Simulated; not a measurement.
Li2HfN2: Li jump into a vacancy

Computed with DFT PBE, scalar-relativistic, plane waves, PAW. Cutoff 420 eV, Γ-centred 4×4×4 k-points, Gaussian smearing of 0.05 eV. Spin–orbit coupling is left out, which can shift energies with elements as heavy as these. No spin polarisation.

The perfect supercell:

```xyz
20
Lattice="-1.6292 2.8219 -5.4687 -1.6292 2.8219 5.4687 6.5169 0.0000 0.0000" Properties=species:S:1:pos:R:3 pbc="T T T"
Li    0.0000    3.7626   -3.3808
Li    0.0000    3.7626    2.0879
Li    3.2585    3.7626   -3.3808
Li    3.2585    3.7626    2.0879
Li    0.0000    1.8813    3.3808
Li    0.0000    1.8813   -2.0879
Li    3.2585    1.8813    3.3808
Li    3.2585    1.8813   -2.0879
Hf    3.2585    0.0000    0.0000
Hf    1.6292    2.8219    0.0000
Hf    0.0000    0.0000    0.0000
Hf   -1.6292    2.8219    0.0000
N     0.0000    3.7626   -1.2120
N     1.6292    0.9406   -1.2120
N     3.2585    3.7626   -1.2120
N     4.8877    0.9406   -1.2120
N     0.0000    1.8813    1.2120
N    -1.6292    4.7032    1.2120
N     3.2585    1.8813    1.2120
N     1.6292    4.7032    1.2120
```

Atom 1 (Li) is removed, leaving a vacancy without charge, and atom 6 jumps 2.28 Å into it. The vacancy and the half-way point are each relaxed at fixed cell, keeping their symmetry. The supercell is small, and one in 8 of its Li atoms is missing. The vacancy cell reads metallic on the mesh, and any unpaired electron is treated without spin.

Task: How high does the half-way point lie?

Result: 0.13 eV above the relaxed vacancy, with the jumping atom 0.00 Å off the straight line, where the cell's symmetry pins it, so a bent path, which could be lower, wasn't tried. This is the barrier if that point is a first-order saddle, which wasn't checked.

Cost: 2 runs of about 19 core-minutes in all, on Arm Neoverse V1 (shared hosts).